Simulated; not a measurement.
MoS2:
```yaml
crystal:
  lattice:
    - [1.59259, 0.91948, 7.43907]
    - [-1.59259, 0.91948, 7.43907]
    - [0.00000, -1.83896, 7.43907]
  atoms:
    - { symbol: Mo, position: [0.99978, 0.99978, 0.99978] }
    - { symbol: S, position: [0.40313, 0.40313, 0.40313] }
    - { symbol: S, position: [0.26310, 0.26310, 0.26310] }
```

Relaxed with PBE. Special points in fractions of this cell's reciprocal vectors: Γ (0.000, 0.000, 0.000); T (0.500, 0.500, 0.500); H2 (0.823, 0.177, 0.500); H0 (0.500, -0.177, 0.177); L (0.500, 0.000, 0.000); S0 (0.338, -0.338, 0.000); S2 (0.662, 0.000, 0.338); F (0.500, 0.000, 0.500).

**Question.** List the band energies nearest the valence-band maximum at these points for the unnamed program at the PBE level (PAW).

**Answer.** In eV from the valence-band maximum; about four levels below and three above (degenerate sets whole), none deeper than 8.9 eV; points with the same levels are listed once.

```
k                     below                above
--  -----------------------  -------------------
Γ   -1.71 -1.71 -1.68 -0.38  2.55 2.55 2.80 2.80
T    -2.24 -1.71 -1.71 0.00  2.55 2.55 2.79 2.79
H2  -3.74 -3.08 -2.33 -0.23       1.47 2.85 3.32
L   -3.36 -2.02 -1.18 -0.85       2.03 2.52 3.72
S0  -3.74 -3.07 -2.34 -0.22       1.46 2.85 3.33
F   -3.36 -2.11 -1.19 -0.81       2.03 2.55 3.58
```

Space group R3m. The PBE relaxation kept the symmetry of its start. No spin polarisation was allowed. A crystal of weakly bound layers computed without a dispersion correction: the cell and the soft elastic constants depend strongly on that. Spin–orbit coupling is left out wherever it is not named.

Potentials: the later of the program's two PAW sets.
